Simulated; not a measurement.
**119Sn Mössbauer parameters in Ga4SnS7**

Cell: a measured structure from the Crystallography Open Database (COD), ions relaxed with PBE at fixed cell.

```cif
data_Ga4SnS7
_symmetry_space_group_name_H-M 'Pc'
_symmetry_Int_Tables_number 7
_cell_length_a 7.2690
_cell_length_b 6.3610
_cell_length_c 12.4080
_cell_angle_alpha 90.000
_cell_angle_beta 106.556
_cell_angle_gamma 90.000
loop_
_atom_site_label
_atom_site_type_symbol
_atom_site_symmetry_multiplicity
_atom_site_Wyckoff_symbol
_atom_site_fract_x
_atom_site_fract_y
_atom_site_fract_z
Ga1 Ga 2 a 0.3763 0.4237 0.3309
Ga3 Ga 2 a 0.6327 0.9251 0.3246
Ga5 Ga 2 a 0.4995 0.7529 0.5655
Ga7 Ga 2 a 0.1252 0.9383 0.3218
Sn Sn 2 a 0.9743 0.6200 0.5191
S11 S 2 a 0.0835 0.2744 0.2579
S13 S 2 a 0.7362 0.9407 0.5181
S15 S 2 a 0.6118 0.2662 0.2617
S17 S 2 a 0.3409 0.7561 0.2477
S19 S 2 a 0.2166 0.9356 0.5160
S21 S 2 a 0.8581 0.7318 0.2762
S23 S 2 a 0.4967 0.4134 0.5175
```

One atom of each set is listed.

Method: Kohn–Sham DFT, r2SCAN, plane waves and PAW, scalar-relativistic, 500 eV cutoff, Γ-centred 4×5×3 k-points, Fermi–Dirac smearing 0.02 eV.

Isomer shifts (against SnO₂) follow from the electron density at the nucleus, δ = α(ρ − ρ₀), with α = 0.093 mm s⁻¹ a₀³ and ρ₀ = 183072.84 a₀⁻³ from a line fitted to 8 measured compounds at this level of theory (rms miss 0.14 mm/s). ΔE_Q = ½eQV_zz(1 + η²/3)^½ with Q = -0.132 b for the 23.9 keV state.

Q: Give the isomer shift and quadrupole splitting of each Sn site.

A: 

| site | atoms | first shell | ρ − ρ₀ (a₀⁻³) | δ (mm/s) | ΔE_Q (mm/s) | η |
| --- | --- | --- | --- | --- | --- | --- |
| Sn | 2 | 4 S at 2.67–2.98 Å | 38.2 | 3.55 | 1.24 | 0.37 |

The shift of Sn is typical of Sn(II), and the large splitting points to a stereochemically active lone pair.

The largest force is 0.3 eV/Å, so the atoms aren't at the calculated equilibrium and relaxing them would move these values. Without spin–orbit coupling (the program notes it for Sn) the gradients can shift by some per cent, and by up to a factor of two, as the program warns. With these PAW files V_zz is typically within 2 to 3 % of all-electron values, but misses above 10 % occur on Sn. Shifts outside the range of the fitted compounds (-0.5 to 3.2 mm/s for Sn) are extrapolations.

Time and hardware: the run behind this (24 atoms in its input) took 6.1 min of wall time on 2 threads of Intel Xeon at 2.5 GHz (Skylake/Cascade Lake), with a peak memory of 2.9 GiB. The command was `dft run input.yaml --threads 2 --pin off --max-ram 5120MiB --backend cpu --events-out ev --progress --plain --runs-dir out`. The host was shared with other jobs. The program was a development build.
